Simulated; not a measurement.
How far is this Al₅Cu from the hull?

Method: DFT PBE, scalar-relativistic, plane waves, PAW. All cells share a 420 eV cutoff and Γ-centred k meshes spaced at most about 0.3 Å⁻¹ (about 0.25 or finer for metals, 2π included). No spin polarisation.

Formation energies are uncorrected and refer to the elements' standard structures at the same level.

All energies are static (0 K, no zero-point motion).

The competitors are the elements and 6 reference phases of this chemical system (from databases or known types: Al2Cu, Al3Cu, Al3Cu2, Al4Cu9, AlCu, AlCu3), relaxed at the same level; other known phases may be missing.

The candidate was reached from: Al and Cu ordered on hcp sites.

```cif
data_structure
_symmetry_space_group_name_H-M 'P-62m'
_symmetry_Int_Tables_number 189
_cell_length_a 4.8829
_cell_length_b 4.8829
_cell_length_c 4.5654
_cell_angle_alpha 90.000
_cell_angle_beta 90.000
_cell_angle_gamma 120.000
_cell_volume 94.27
loop_
_atom_site_label
_atom_site_type_symbol
_atom_site_symmetry_multiplicity
_atom_site_Wyckoff_symbol
_atom_site_fract_x
_atom_site_fract_y
_atom_site_fract_z
_atom_site_occupancy
Al1 Al 2 c 0.66667 0.33333 0.00000 1
Al2 Al 3 g 0.32627 0.00000 0.50000 1
Cu1 Cu 1 a 0.00000 0.00000 0.00000 1
```

Question: Where does it stand against these competitors?

Answer: Not stable. Its formation energy is 0.021 eV/atom. The lowest competing mixture at this composition is this:

| phase | space group | source | share of atoms | ΔE_f (eV/atom) |
| --- | --- | --- | --- | --- |
| Al | - | element | 0.5000 | 0.000 |
| Al2Cu | Fm-3m (No. 225) | Materials Project | 0.5000 | -0.185 |

The mixture lies at -0.092 eV/atom, and the candidate lies 113 meV/atom above it. The candidate matches no cell in the subsets of the Crystallography Open Database and the Materials Project at hand. It is metastable at best. Whether it is a true minimum wasn't tested by phonons.
